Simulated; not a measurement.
# BaMg3S3: balancing the decomposition

Theory: DFT PBE, scalar-relativistic, plane waves, PAW. All cells share a 420 eV cutoff and Γ-centred k meshes spaced at most about 0.3 Å⁻¹ (about 0.25 or finer for metals, 2π included). No spin polarisation.

The zero of energy is the elements' standard structures at the same level; no fitted shifts are applied.

Temperature and zero-point effects are left out. A magnetic state wasn't ruled out in cells without spin, among them BaMg3S3 Pm-3n. The reference form of S is held partly by dispersion forces, which this level lacks.

A trial structure of BaMg3S3 (reached from: 4-connected net, two elements alternating, guests in its cages; relaxed: space group Pm-3n (No. 223), a = 7.119 Å) has a formation energy of -0.977 eV/atom. At its composition the lowest mixture among the elements and 10 reference phases computed alike (others may be missing) consists of these:

| phase | source | ΔE_f (eV/atom) |
| --- | --- | --- |
| Mg (solid) | element | -0.002 |
| BaS (Fm-3m) | textbook type | -2.133 |
| MgS (Fm-3m) | textbook type | -1.444 |

The lowest database cell of Mg (-0.002) lies slightly below the reference, hence the non-zero entry.

Question: Write the balanced decomposition and find its energy per atom, per formula unit and per mole of formula units.

Answer: Balancing Ba, Mg and S gives BaMg3S3 → Mg + BaS + 2 MgS. The left side holds 7 atoms, and the products take 1/7 (Mg), 2/7 (BaS) and 4/7 (MgS) of them. The mixture therefore lies at 1/7 × (-0.002) + 2/7 × (-2.133) + 4/7 × (-1.444) = -1.435 eV/atom. The reaction energy is -1.435 − (-0.977) = -0.458 eV/atom. Times 7 atoms that is -3.206 eV per BaMg3S3, and times 96.485 it is -309 kJ per mole of BaMg3S3. Decomposition is downhill, so the trial structure is unstable against this mixture.
